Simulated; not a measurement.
CeO₂ (fluorite, Fm-3m), the unnamed program at the LDA level (PAW). The conduction-band minimum lies at L, with 4 equivalent valleys. Second derivatives d²E/dk² of the lowest band at one valley (eV·Å²), along Cartesian directions:

```
direction  d²E/dk²
---------  -------
[100]        2.549
[010]        2.549
[001]        2.549
[110]        4.356
[101]       0.7428
[011]       0.7428
```

### Question
Find the principal effective masses, the density-of-states mass and the conductivity mass.

### Answer
Off-diagonal terms follow from H_xy = H[110] − (H_xx + H_yy)/2, and m*/mₑ = 7.620 eV·Å² over each eigenvalue: 1.2, 10, 10. One valley's DOS mass (m₁m₂m₃)^(1/3) = 5.1, conductivity mass 3/(Σ 1/mᵢ) = 3.0 mₑ.

### Question
What effective density of states Nc follows at 300 K for parabolic valleys?

### Answer
Nc = 2.509e19 × 4 × (5.1)^(3/2) ≈ 1.2e21 cm⁻³.

### Question
With the computed static dielectric constant 26.7 (mean of the diagonal), estimate a hydrogenic donor's binding energy and radius.

### Answer
E = 13.606 eV × 3.0/26.7² ≈ 57 meV; a = 0.529 Å × ε/m* ≈ 4.7 Å. This is a formal estimate only: the lowest conduction band is Ce 4f, and excess electrons in real CeO₂ localise on Ce as small polarons (Ce³⁺), which band masses and the hydrogenic model don't describe.

Symmetry was held in the LDA relaxation; phonons on a q-mesh show no instability. No spin polarisation was allowed. The 4f shell is in the valence. No Hubbard U is applied. Spin–orbit coupling is left out wherever it is not named.

Potentials: the later of the program's two PAW sets.
